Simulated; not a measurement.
TiO2 (anatase)

```
TiO2
1.0
   -1.86965     1.86965     4.72756
    1.86965    -1.86965     4.72756
    1.86965     1.86965    -4.72756
Ti O
2 4
Direct
  0.75000   0.25000   0.50000
  0.00000   0.00000   0.00000
  0.95798   0.45798   0.50000
  0.79202   0.79202   0.00000
  0.54202   0.04202   0.50000
  0.20798   0.20798   0.00000
```

The slice is a (1 0 -1) plane (indices of the conventional cell) through the point (0.958, 0.458, 0.500) (fractional), spanned by u = [101] and v = [121] in vectors of this cell: u (3.74 Å) and v (10.17 Å, at 90° to u). It covers one period; positions are fractions (u, v).

Calculation: LDA (plane waves to 420 eV, PAW, scalar-relativistic). k mesh 12×12×12. Inside the PAW spheres the values are not all-electron values, and peaks at nuclei hang on which shells count as valence. The relaxation of TiO2 began in C2/c and ended in this group. TiO2 is run without spin polarisation. TiO2 was relaxed with its symmetry unable to fall.

Q: Sketch the valence electron density on this plane as a map.

A: 
```
v \ u  0.00  0.10  0.20  0.30  0.40  0.50  0.60  0.70  0.80  0.90
-----  ----  ----  ----  ----  ----  ----  ----  ----  ----  ----
0.93    0.1  -0.1  -0.5  -1.1  -1.4  -1.6  -1.4  -1.1  -0.5  -0.1
0.86    0.0  -0.3  -0.7  -1.0  -0.9  -0.8  -0.9  -1.0  -0.7  -0.3
0.79    0.1  -0.2  -0.6  -0.7  -0.4  -0.3  -0.4  -0.7  -0.6  -0.2
0.71   -0.9  -1.0  -1.1  -1.0  -0.9  -0.8  -0.9  -1.0  -1.1  -1.0
0.64   -1.3  -1.3  -1.4  -1.3  -1.2  -1.1  -1.2  -1.3  -1.4  -1.3
0.57   -1.6  -1.5  -1.1  -0.6  -0.2   0.0  -0.2  -0.6  -1.1  -1.5
0.50   -1.7  -1.4  -0.8  -0.1   0.7   0.9   0.7  -0.1  -0.8  -1.4
0.43   -1.6  -1.4  -1.1  -0.5  -0.1   0.1  -0.1  -0.5  -1.1  -1.4
0.36   -0.8  -0.9  -1.0  -0.7  -0.3   0.0  -0.3  -0.7  -1.0  -0.9
0.29   -0.3  -0.4  -0.7  -0.6  -0.2   0.1  -0.2  -0.6  -0.7  -0.4
0.21   -0.8  -0.9  -1.0  -1.1  -1.0  -0.9  -1.0  -1.1  -1.0  -0.9
0.14   -1.1  -1.2  -1.3  -1.4  -1.3  -1.3  -1.3  -1.4  -1.3  -1.2
0.07    0.0  -0.2  -0.6  -1.1  -1.5  -1.6  -1.5  -1.1  -0.6  -0.2
0.00    0.9   0.7  -0.1  -0.8  -1.4  -1.7  -1.4  -0.8  -0.1   0.7
```

Values: log₁₀ of the valence density in e/Å³. The scale is logarithmic, as a density can span decades between atoms and voids.
